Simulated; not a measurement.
W2CF2:
```yaml
crystal:
  lattice:
    - [2.81982, 0.00000, 0.00000]
    - [-1.40991, 2.44203, 0.00000]
    - [0.00000, 0.00000, 38.00000]
  atoms:
    - { symbol: F, position: [0.33333, 0.66667, 0.42232] }
    - { symbol: W, position: [0.66667, 0.33333, 0.46331] }
    - { symbol: C, position: [0.00000, 0.00000, 0.50000] }
    - { symbol: W, position: [0.33333, 0.66667, 0.53669] }
    - { symbol: F, position: [0.66667, 0.33333, 0.57768] }
```
The layer is periodic in x and y and isolated along z.

Relaxed with r²SCAN+D4. Special points in fractions of this cell's reciprocal vectors: Γ (0.000, 0.000, 0.000); M (0.500, 0.000, 0.000); K (0.333, 0.333, 0.000).

**Question.** List the band energies nearest the Fermi level at these points for r²SCAN+D4 (plane waves, PAW).

**Answer.** In eV from the Fermi level; about four levels below and three above (degenerate sets whole), none deeper than 8.9 eV; points with the same levels are listed once.

```tsv
k	below	above
Γ	-3.58 -3.58 -1.50 -1.50	0.30 0.68 0.68
M	-5.80 -5.17 -3.92 -1.78	1.84 2.08 3.39
K	-1.38 -0.37 -0.08 -0.08	1.64 1.64 3.64 3.64
```

Space group P-3m1 (M2XT2 MXene (fcc sites)-type). The layer was typed in or built on a layer type; whether it exists free-standing was not checked. The cell was relaxed with r²SCAN+D4 under the symmetry of its start; whether a distortion lowers the energy is not shown. The run is not spin-polarised. No Hubbard U is applied. Scalar-relativistic: spin–orbit coupling is off unless named, which matters more the heavier the elements.

Potentials: the later of the program's two PAW sets.
